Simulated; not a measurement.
SiTe (P4/nmm), relaxed with r²SCAN+D4 (plane waves, PAW): a = b = 5.081 Å, c = 4.220 Å, α = β = γ = 90.00°.

| Quantity | Result |
|---|---|
| ΔH_f (eV/atom) | 0.54 |

**Question.** The same phase is relaxed and computed with LDA in the same code. What are the cell and these values now?

**Answer.** a = b = 4.9179 Å, c = 3.9343 Å, α = β = γ = 90.00°.

- ΔH_f (eV/atom): 0.45

Typed or built starts, not in the databases checked: SiTe, P4/nmm (Si on 2c, Te on 2a). Weakly bound layers, chains or molecules computed without a dispersion correction, so cells and soft constants are ill determined: SiTe, P4/nmm (Si on 2c, Te on 2a) with LDA. All cells were relaxed under the symmetry of their starts (and spin orders); stability against distortions was not tested throughout. Scalar-relativistic: spin–orbit coupling is off unless named, which matters more the heavier the elements.

Potentials: the earlier of the program's two PAW sets. The files were generated under PBE; for other functionals the program regenerates the frozen cores, and for LDA and PBEsol the local potential too.

The program is a plane-wave DFT code.

Formation energies count from the lowest solids of the elements computed at the same level, not from gases.
